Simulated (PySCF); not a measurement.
**Data sheet of the cation CH3Cl2Si⁺ (SMILES C[Si+](Cl)Cl, charge +1, singlet)**

**Molecular properties.** Highest occupied level: -16.58 eV (CAM-B3LYP/def2-TZVPD, PySCF) [1]. Highest occupied level: -13.78 eV (PBE/def2-TZVPD, PySCF) [2]. Highest occupied level: -13.78 eV (PBE/def2-TZVPD, PySCF) [1]. Mean static polarisability: 57.2 bohr³ (CAM-B3LYP/def2-TZVPD, PySCF) [1]. Mean static polarisability: 59.7 bohr³ (PBE/def2-TZVPD, PySCF) [1]. Mean static polarisability: 60.0 bohr³ (PBE/def2-TZVPD, PySCF) [2]. Orbital gap: 9.60 eV (CAM-B3LYP/def2-TZVPD, PySCF) [1]. Orbital gap: 4.86 eV (PBE/def2-TZVPD, PySCF) [2]. Orbital gap: 4.88 eV (PBE/def2-TZVPD, PySCF) [1].

[1] gas phase, geometry r2SCAN-D4/def2-SVP. [2] gas phase, geometry B3LYP-D3(BJ)/def2-SVP.

Levels differ between rows, so values are not all on one footing.
